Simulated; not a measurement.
ZrGe2 (P6/mmm), relaxed with PBE (plane waves, PAW): a = 4.3838 Å, b = 4.3838 Å, c = 3.4876 Å, α = 90.00°, β = 90.00°, γ = 120.00°.

```
Quantity              Result
--------------------  ------
ΔH_f (eV/atom)         -0.12
B₀ by P(V) fit (GPa)    89.3
```

Q: The same phase is relaxed and computed with PBEsol in the same code. What are the cell and these values now?

A: a = b = 4.3227 Å, c = 3.4340 Å, α = β = 90.00°, γ = 120.00°.

* **ΔH_f (eV/atom)**: -0.19
* **B₀ by P(V) fit (GPa)**: 100

Constructed cells (a structure type filled with these elements, in neither database checked): ZrGe2, P6/mmm (Zr on 1a, Ge on 2d). All cells were relaxed under the symmetry of their starts (and spin orders); stability against distortions was not tested throughout. Rows with no word on spin ran without spin polarisation. Scalar-relativistic: spin–orbit coupling is off unless named, which matters more the heavier the elements.

Potentials: the earlier of the program's two PAW sets. The files were generated under PBE; for other functionals the program regenerates the frozen cores, and for LDA and PBEsol the local potential too.

The program is a plane-wave DFT code.

Formation energies count from the lowest solids of the elements computed at the same level, not from gases.
